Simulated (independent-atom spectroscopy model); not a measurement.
Simulated: angle-resolved photoelectron peak ratio of a uniform film on a substrate, with effective attenuation lengths from TPP-2M inelastic mean free paths (nominal band gaps) corrected for elastic scattering by the single-scattering albedo, Dirac-Hartree-Slater cross sections, magic-angle geometry in the dipole approximation. Angles are from the surface normal. Film CaF₂ (2.88 g/cm³) on GaAs (5.32 g/cm³), photon energy 1486.7 eV, peaks F 1s (film) and Ga 2p3/2 (substrate).

Attenuation lengths: 2.17 nm for the film peak in the film, 1.15 nm for the substrate peak in the film and 0.826 nm in the substrate.

Q: The model is R = R∞·[1 − exp(−d/(L_f cos θ))]/exp(−d/(L_s cos θ)), with L_f and L_s the lengths of the film and substrate peaks in the film, and R∞ = 1.096 the ratio of the two bulk signals. How thick is the film?

```
emission angle (°)  film/substrate ratio
                 0                  2.62
                10                  2.71
                20                  3.00
                30                  3.61
                40                  4.85
                45                  5.96
                50                  7.74
                55                  10.8
```

A: d = 1.7 nm. At normal emission 1 − exp(−d/L_f) = 0.543 and exp(−d/L_s) = 0.227, which gives R ≈ 2.62.
